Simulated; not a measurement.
Task: Each is relaxed and computed with plane-wave PAW PBEsol. Which is the only one with a gap?
A. Be2B, fluorite or antifluorite type
B. BPt, NiAs type
C. BN, NiAs type
D. GaSb, NiAs type

Result: C, BN, NiAs type. BN: gap 1.56 eV (indirect); BPt: metal; Be2B: metal; GaSb: metal. Typed or built starts, not in the databases checked: GaSb, NiAs type. Not the usual ambient phase: BN, NiAs type; GaSb, NiAs type. Standing as an ambient phase not checked: BPt, NiAs type; Be2B, fluorite or antifluorite type. Unstable at this level: BN, NiAs type. All cells were relaxed under the symmetry of their starts (and spin orders); stability against distortions was not tested throughout. Rows with no word on spin ran without spin polarisation. Spin–orbit coupling is left out wherever it is not named.

Potentials: the later of the program's two PAW sets.
